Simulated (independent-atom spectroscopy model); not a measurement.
Model calculation of the angle-resolved photoelectron peak ratio of a uniform film on a substrate, with effective attenuation lengths from TPP-2M inelastic mean free paths (nominal band gaps) corrected for elastic scattering by the single-scattering albedo, Dirac-Hartree-Slater cross sections, magic-angle geometry in the dipole approximation. Angles are from the surface normal. Film Ta (16.58 g/cm³) on InP (4.81 g/cm³), photon energy 1253.6 eV, peaks Ta 4d5/2 (film) and In 3d5/2 (substrate).

Attenuation lengths: 1.26 nm for the film peak in the film, 1.06 nm for the substrate peak in the film and 1.61 nm in the substrate.

Task: The model is R = R∞·[1 − exp(−d/(L_f cos θ))]/exp(−d/(L_s cos θ)), with L_f and L_s the lengths of the film and substrate peaks in the film, and R∞ = 1.292 the ratio of the two bulk signals. How thick is the film?

```tsv
emission angle (°)	film/substrate ratio
0	6.07
10	6.28
20	6.99
30	8.48
40	11.6
45	14.4
50	19.1
55	27.5
```

Result: d = 1.9 nm. At normal emission 1 − exp(−d/L_f) = 0.779 and exp(−d/L_s) = 0.166, which gives R ≈ 6.07.
